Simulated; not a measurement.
# C₄H as a free-standing sheet: computed properties

C₄H:
```xyz
10
Lattice="2.5175 0.0000 0.0000 -1.2588 2.1802 0.0000 0.0000 0.0000 44.0000" Properties=species:S:1:pos:R:3 pbc="T T F"
C      0.0000     0.0000    18.6255
C      0.0000     1.4535    19.1177
C      0.0000     1.4535    20.6935
C      0.0000     0.0000    21.2164
C      0.0000     0.0000    22.7836
C      0.0000     1.4535    23.3065
C      0.0000     1.4535    24.8823
C      0.0000     0.0000    25.3745
H      0.0000     0.0000    17.5177
H      0.0000     0.0000    26.4823
```
Free-standing layer in the xy plane with vacuum along z and no interaction between images.

Method: DFT-PBE with PAW potentials. Lattice and atoms are relaxed at this level; other levels are named.

**Structure**

```yaml
In-plane lattice: a = 2.518 Å
distance_between_the_outermost_nuclei: 8.96 Å
```

**Electronic structure**

```yaml
band_gap: 2.50 eV (direct)
valence_band_maximum: at Γ
conduction_band_minimum: at Γ
Ionisation potential (Kohn–Sham): 3.39 eV
Electron affinity (Kohn–Sham): 0.89 eV
Electron effective mass, in the valley at Γ: 1.2 mₑ
Hole effective mass, in the valley at Γ: "band 1: 0.65 mₑ; band 2: 0.27 mₑ"
```

Space group P-6m2 (lonsdaleite (0001) sheet of 4 bilayers). The layer was typed in or built on a layer type; whether it exists free-standing was not checked. The cell was relaxed with PBE under the symmetry of its start; its stability against distortions is not shown here.

Potentials: the later of the program's two PAW sets.
